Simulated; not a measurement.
## TaN, first-principles data

TaN (CsCl type, space group No. 221), a = 2.734 Å, b = 2.734 Å, c = 2.734 Å, α = 90.00°, β = 90.00°, γ = 90.00°.

Space group Pm-3m (No. 221), CsCl type; conventional cell a = b = c = 2.7341 Å, α = β = γ = 90.00°.

Method: DFT-r²SCAN with PAW potentials. Structure relaxed to zero pressure with the same functional. Other levels are named where they apply.

**Cell and energy**

- Volume per atom = 10.22 Å³
- Density = 15.84 g/cm³
- Formation energy from the elements (no fitted shifts) = -0.50 eV/atom

**Electronic structure**

Electronic character: metallic (no gap)
Density of states at the Fermi level: 0.15 states/eV per atom (mean over ±0.08 eV)

**Mechanics**

* **Bulk modulus (Birch–Murnaghan fit)**: 337 GPa
* **Pressure derivative B′**: 4.3
* **Elastic constants (relaxed ions, GPa)**: C11 = 992, C12 = 8.7, C44 = 122
* **Mechanical stability**: stable (all eigenvalues of C positive)
* **Hill bulk and shear moduli**: 336 and 223 GPa
* **Young's modulus**: 547 GPa
* **Poisson's ratio**: 0.23
* **Debye temperature from the elastic constants**: 570 K

A made-up cell: these elements were put on the sites of a structure type; neither database checked (COD, Materials Project) lists it. It is not the phase stable at ambient conditions (hexagonal ε-TaN), nor the rocksalt form (space group No. 225). The cell was relaxed with r²SCAN under the symmetry of its start; whether a distortion lowers the energy is not shown. The run is not spin-polarised. As this level gives no gap, shear constants depend on the k-mesh and smearing (Fermi–Dirac, 0.1 eV here). The references are the lowest solids computed at this level, not always the standard phases (solids in place of the gases). Scalar-relativistic: spin–orbit coupling is off unless named, which matters more the heavier the elements.

Potentials: the later of the program's two PAW sets.
